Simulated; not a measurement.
A run. Input:

Input:
```yaml
crystal:
  lattice:
    - [-1.6084881136, 1.6084881136, 3.9363725388]
    - [1.6084881136, -1.6084881136, 3.9363725388]
    - [1.6084881136, 1.6084881136, -3.9363725388]
  atoms:
    - { symbol: Si, position: [0.664889021, 0.664889021, 0.0] }
    - { symbol: Si, position: [0.335110979, 0.335110979, 0.0] }
    - { symbol: Mo, position: [0.0, 0.0, 0.0] }
kpoints:
  mp_grid: { grid: [18, 18, 18] }
basis: { xc_grid: 2 }
hamiltonian:
  xc: pbe
  pseudopotentials: { kind: paw }
scf:
  occupations: { method: gaussian, width: 0.05 }
relax:
  f_tol: 0.01
  max_steps: 60
  cell: { stress_tol: 0.015 }
output: { eigenvalues: true }
```

Output (shortened):

```
Pseudopotential: Si, paw, valence charge 4
Pseudopotential: Mo, paw, valence charge 14
Functional definition: PBE
Crystal: 3 atoms, lattice volume = 40.737 Å³
Basis set: ecut = 420 eV, 793 PW (Γ), exchange–correlation on 64×64×64 points (8 copies of the dense FFT grid, shifted against one another)
Bands: 15, of which v1, the nominal top of the filled ones, is band 11 counted from 1 (10 counted from 0)
Symmetry: 16 space group operations
Space group: I4/mmm (ITA 139), of the structure as read, at distance tolerance 3.4e-5 Å
k-points: 480 of 5832
SCF iter   1: F=—  HF=-6229.126780 eV  |F-HF|=—  |Δ(HF+E_count)|=         —  Δρ=4.44e-3  dr2=7.22e-3  ethr=1.77e-3  ⟨swp⟩=5.4  Hψ=41430  notcnv=0
preconditioner: auto → Kerker (q_TF=auto, 2.462 Å⁻¹)
SCF iter   2: F=—  HF=-6229.125941 eV  |F-HF|=—  |Δ(HF+E_count)|=   8.39e-4  Δρ=2.35e-3  dr2=1.95e-3  ethr=3.28e-5  ⟨swp⟩=1.2  Hψ=11204  notcnv=0
SCF iter   3: F=—  HF=-6229.125639 eV  |F-HF|=—  |Δ(HF+E_count)|=   3.02e-4  Δρ=4.92e-4  dr2=1.79e-4  ethr=8.89e-6  ⟨swp⟩=2.4  Hψ=12149  notcnv=0
SCF iter   4: F=—  HF=-6229.125603 eV  |F-HF|=—  |Δ(HF+E_count)|=   3.60e-5  Δρ=1.39e-4  dr2=6.45e-6  ethr=8.14e-7  ⟨swp⟩=2.3  Hψ=9469  notcnv=0
SCF iter   5: F=—  HF=-6229.125605 eV  |F-HF|=—  |Δ(HF+E_count)|=   1.96e-6  Δρ=2.41e-5  dr2=2.15e-7  ethr=2.93e-8  ⟨swp⟩=2.1  Hψ=10134  notcnv=0
SCF iter   6: F=-6229.125605 eV  HF=-6229.125605 eV  |F-HF|=1.25e-9  |Δ(HF+E_count)|=   2.84e-9  Δρ=4.14e-6  dr2=5.24e-9  ethr=4.55e-10  ⟨swp⟩=5.0  Hψ=30094  notcnv=0
SCF 1 converged in 6 iterations: F = -6229.125605 eV  dr2 = 5.24e-9
relax step   1: F+E_penalty+E_count = -6229.12560539 eV  Δ(F+E_penalty+E_count) = +0.000e0 eV  max|allowed force component| = 2.841e-3 eV/Å  Δτ_max = 0.0000 Å  P = +0.000 GPa  Ω = 40.737 Å³  (6 SCF iters, dr2 threshold 1.00e-7 eV, accepted)
Crystal: 3 atoms, lattice volume = 40.737 Å³
iter 1 solved again at ethr=2.55e-8 eV; its pass at ethr=3.10e-3 eV (dr2=5.62e-6 eV) is discarded
SCF iter   1: F=—  HF=-6229.125602 eV  |F-HF|=—  |Δ(HF+E_count)|=         —  Δρ=4.04e-6  dr2=4.55e-9  ethr=2.55e-8  ⟨swp⟩=3.1  Hψ=62847  notcnv=0
preconditioner: auto → Kerker (q_TF=auto, 2.462 Å⁻¹)
SCF iter   2: F=—  HF=-6229.125605 eV  |F-HF|=—  |Δ(HF+E_count)|=   3.54e-6  Δρ=2.39e-6  dr2=1.43e-9  ethr=2.07e-11  ⟨swp⟩=2.0  Hψ=11102  notcnv=0
SCF iter   3: F=—  HF=-6229.125605 eV  |F-HF|=—  |Δ(HF+E_count)|=  2.16e-10  Δρ=5.56e-7  dr2=8.88e-11  ethr=6.49e-12  ⟨swp⟩=1.0  Hψ=7218  notcnv=0
SCF iter   4: F=—  HF=-6229.125605 eV  |F-HF|=—  |Δ(HF+E_count)|=  1.46e-11  Δρ=1.13e-7  dr2=4.92e-12  ethr=1.00e-12  ⟨swp⟩=1.0  Hψ=7200  notcnv=0
SCF iter   5: F=-6229.125605 eV  HF=-6229.125605 eV  |F-HF|=1.82e-12  |Δ(HF+E_count)|=  1.82e-12  Δρ=5.35e-8  dr2=1.69e-12  ethr=1.00e-12  ⟨swp⟩=5.0  Hψ=27026  notcnv=0
SCF 2 converged in 5 iterations: F = -6229.125605 eV  dr2 = 1.69e-12
relax step   2: F+E_penalty+E_count = -6229.12560539 eV  Δ(F+E_penalty+E_count) = -1.532e-9 eV  max|allowed force component| = 2.854e-3 eV/Å  Δτ_max = 0.0000 Å  P = +0.000 GPa  Ω = 40.737 Å³  stress off target by 1.36e-2 GPa  SCF on the basis re-selected at …
basis re-selected at this cell: Δ(F+E_penalty+E_count) = -1.532e-9 eV, ΔP = +0.000 GPa vs the last step
the relaxation is at rest under the 16 symmetry operations that the run kept from its start: a minimum is not shown …
SCF converged after 5 iterations
Stability not checked: this state was not tested for a lower state beside it, because too few of the mixer's solves of this state at the end of the SCF gave a …
Free energy (F): -6229.125605 eV
Harris-Foulkes:  -6229.125605 eV  (|F-HF|=1.82e-12)
Internal energy: -6229.125300 eV  (E = F + TS)
E sigma→0 (E₀):  -6229.125453 eV
Entropy (-TS):   -0.000305 eV (-0.102 meV/atom)
Fermi energy:    15.742417 eV
--- Per-component energies (eV) ---
  E_band       = -51.168918
  E_kinetic    = 530.206316
  E_local      = -1158.049262  (includes V_loc(G=0)·N_el)
  E_nonlocal   = 192.517386
  E_hartree    = 430.661293
  E_xc         = -298.077730
  E_vxc        = -328.297929  (∫ρ·V_xc dr)
  E_paw        = -4226.710736  (= ΣΔE_a)
  E_vpaw       = -148.868101  (= ΣTr[D̂ρ^β])
  E_aug_tail   = 0.000040  (compensation charges beyond the density's cutoff)
  E_ewald      = -1699.672607
  E_smearing   = -0.000305  (= −TS)
  E_closure    =  0.000000  (closes the sum)
  Σ components = -6229.125605   (vs F -6229.125605, Δ=0.00e0)
  [band-id]    e_kinetic+e_local+e_nonlocal+2·e_hartree+e_vxc+e_vpaw+e_augmentation_tail = -51.168965   (vs E_band -51.168918, Δ=-4.68e-5)
--- Forces (eV/Å), atoms counted from 1 ---
  atom   1  Si     0.00000000     0.00000000     0.00285366
  atom   2  Si     0.00000000     0.00000000    -0.00285366
  atom   3  Mo     0.00000000     0.00000000     0.00000000
  max |Σ_I F_I| component: 9.71e-17 eV/Å
--- Stress (GPa, compression-positive) ---
       -0.006491       0.000000       0.000000
        0.000000      -0.006491       0.000000
        0.000000       0.000000       0.013610
  P = ⅓ Tr σ = 0.0002 GPa (0.002 kbar)
--- Band table (eV; the first three rows and the last of 480) ---
  k-point 0: bands = ["-44.9932", "-19.1332", "-19.0641", "-19.0641", "2.4218", "9.4363", "12.3205", "12.7519", "13.1587", "13.1587", "16.0970", "18.8170", "18.9885", "19.2121", "19.2121"]
  k-point 1: bands = ["-44.9922", "-19.1317", "-19.0713", "-19.0703", "2.5165", "9.5207", "11.9526", "12.7766", "12.9163", "13.5629", "15.7329", "18.4934", "19.0720", "19.1590", "19.2581"]
  k-point 2: bands = ["-44.9893", "-19.1276", "-19.0918", "-19.0881", "2.7964", "9.7567", "11.4295", "12.3283", "12.8542", "14.1291", "14.8628", "18.0289", "19.0000", "19.3668", "19.3991"]
  k-point 479: bands = ["-44.9927", "-19.1558", "-19.0656", "-19.0656", "4.2954", "5.7097", "12.2862", "13.5931", "15.1736", "15.1736", "15.2596", "15.2596", "16.2276", "20.4367", "20.7298"]
--- Relaxed structure (1 steps of the walk, 1 accepted, 1 SCFs on fresh bases) ---
  F+E_penalty+E_count = -6229.12560539 eV   max|allowed force component| = 2.854e-3 eV/Å   (the final SCF, on the basis selected at the relaxed cell)
  cell:  # Å, volume = 40.7373 Å³
    - [-1.6084881136, 1.6084881136, 3.9363725388]
    - [1.6084881136, -1.6084881136, 3.9363725388]
    - [1.6084881136, 1.6084881136, -3.9363725388]
  atoms:
    - { symbol: Si, position: [0.6648890210000001, 0.6648890210000001, 0.0] }
    - { symbol: Si, position: [0.335110979, 0.335110979, 0.0] }
    - { symbol: Mo, position: [0.0, 0.0, 0.0] }
```

Cost: roughly 21 core-seconds on shared cores.

The cell was relaxed with PBE under the symmetry of its start. The run is not spin-polarised. Scalar-relativistic: spin–orbit coupling is off unless named, which matters more the heavier the elements.

Potentials: the later of the program's two PAW sets.

The program is a plane-wave DFT code.
